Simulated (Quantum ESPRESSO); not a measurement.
Field gradients of Sr(HO)$_{2}$ from a PBE PAW density (pw.x of a modified build of Quantum ESPRESSO, JTH datasets) with the all-electron reconstruction of Petrilli and co-workers. The input of pw.x:

```
&CONTROL
  calculation = 'scf'
  prefix = 'x'
  pseudo_dir = './pseudo'
  outdir = './out'
  tprnfor = .true.
/
&SYSTEM
  ibrav = 0
  nat = 20
  ntyp = 3
  ecutwfc = 60
  ecutrho = 240
  occupations = 'fixed'
  nbnd = 52
/
&ELECTRONS
  conv_thr = 1e-11
/
ATOMIC_SPECIES
Sr 87.620 Sr.GGA_PBE-JTH.UPF
H 1.008 H.GGA_PBE-JTH.UPF
O 15.999 O.GGA_PBE-JTH.UPF
CELL_PARAMETERS angstrom
    9.838390000000     0.000000000000     0.000000000000
    0.000000000000     3.912960000000     0.000000000000
    0.000000000000     0.000000000000     6.010570000000
ATOMIC_POSITIONS crystal
Sr     0.340480000000     0.750000000000     0.602430000000
Sr     0.659520000000     0.250000000000     0.397570000000
Sr     0.159520000000     0.250000000000     0.102430000000
Sr     0.840480000000     0.750000000000     0.897570000000
H      0.026470000000     0.750000000000     0.371260000000
H      0.973530000000     0.250000000000     0.628740000000
H      0.473530000000     0.250000000000     0.871260000000
H      0.526470000000     0.750000000000     0.128740000000
H      0.407930000000     0.250000000000     0.184930000000
H      0.592070000000     0.750000000000     0.815070000000
H      0.092070000000     0.750000000000     0.684930000000
H      0.907930000000     0.250000000000     0.315070000000
O      0.624810000000     0.750000000000     0.126920000000
O      0.375190000000     0.250000000000     0.873080000000
O      0.875190000000     0.250000000000     0.626920000000
O      0.124810000000     0.750000000000     0.373080000000
O      0.393650000000     0.250000000000     0.345730000000
O      0.606350000000     0.750000000000     0.654270000000
O      0.106350000000     0.750000000000     0.845730000000
O      0.893650000000     0.250000000000     0.154270000000
K_POINTS automatic
3 6 4 0 0 0
```
Geometry: a computed entry of the Materials Project; it was not checked against measured cells. It is Sr(HO)2 in Pnma; whether this form has been observed was not checked. Stability against distortions was not tested. Forces on the atoms reach 0.36 eV/Å at this level.

Vzz is the sum of three terms, each taken along its main axis: the smooth valence density, the ions (nucleus and frozen core) with the augmentation charges of all other spheres, and the all-electron minus smooth density in the atom's own sphere. The split hangs on the datasets.  Cores are frozen. Against all-electron runs on small test molecules, this scheme's |Vzz| missed by −3 to +1 % on H, −2 to +6 % on O. Sr had no test against all-electron runs.

| site | smooth valence density | ions and other spheres | own sphere | Vzz (a.u.) |
|---|---|---|---|---|
| Sr (atoms 1, 2, 3, 4) | 0.002 | 0.001 | ___ | ___ |
| H1 (atoms 5, 6, 7, 8) | -1.235 | 1.699 | ___ | ___ |
| H2 (atoms 9, 10, 11, 12) | -1.414 | 1.810 | ___ | ___ |
| O1 (atoms 13, 14, 15, 16) | 0.085 | 0.245 | ___ | ___ |
| O2 (atoms 17, 18, 19, 20) | 0.016 | 0.269 | ___ | ___ |

**Question.** Some entries are withheld; supply them.

**Answer.** 
- Sr (atoms 1, 2, 3, 4), own sphere: 0.209
- Sr (atoms 1, 2, 3, 4), Vzz (a.u.): 0.212
- H1 (atoms 5, 6, 7, 8), own sphere: -0.004
- H1 (atoms 5, 6, 7, 8), Vzz (a.u.): 0.460
- H2 (atoms 9, 10, 11, 12), own sphere: -0.004
- H2 (atoms 9, 10, 11, 12), Vzz (a.u.): 0.392
- O1 (atoms 13, 14, 15, 16), own sphere: 1.015
- O1 (atoms 13, 14, 15, 16), Vzz (a.u.): 1.345
- O2 (atoms 17, 18, 19, 20), own sphere: 0.858
- O2 (atoms 17, 18, 19, 20), Vzz (a.u.): 1.142
